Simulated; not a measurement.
Q: CoCl2 in space group R-3m (No. 166; Co on 3a, Cl on 6c) is relaxed with the unnamed program at the PBE level (PAW). What lattice parameters of the conventional cell result?

A: a = 3.551 Å, c = 20.133 Å.

Q: Give the free coordinates with the occupied sites.

A: In one choice of origin and axes:

| atom | site | symmetry | x | y | z |
|---|---|---|---|---|---|
| Co | 3a | -3m | 0.0000 | 0.0000 | 0.0000 |
| Cl | 6c | 3m | 0.0000 | 0.0000 | 0.2676 |

Q: Is it a metal or does it have a gap at this level?

A: A gap of 0.39 eV.

The workflow started from an entry of the Crystallography Open Database (COD). Whether it is the stable phase at ambient conditions was not checked. The PBE relaxation kept the symmetry of its start; its stability against distortions is not shown here. Spin order of the final state: ferromagnetic, chosen from 4 collinear starts compared on coarse meshes (ties went to the first, and starts can fall back to one state), not a proven ground state. The volume lies over 15 % above that of the usual cell of this phase: another minimum, or an error of the functional. No Hubbard U is applied. A crystal of weakly bound layers computed without a dispersion correction: the cell and the soft elastic constants depend strongly on that.

Potentials: the later of the program's two PAW sets.
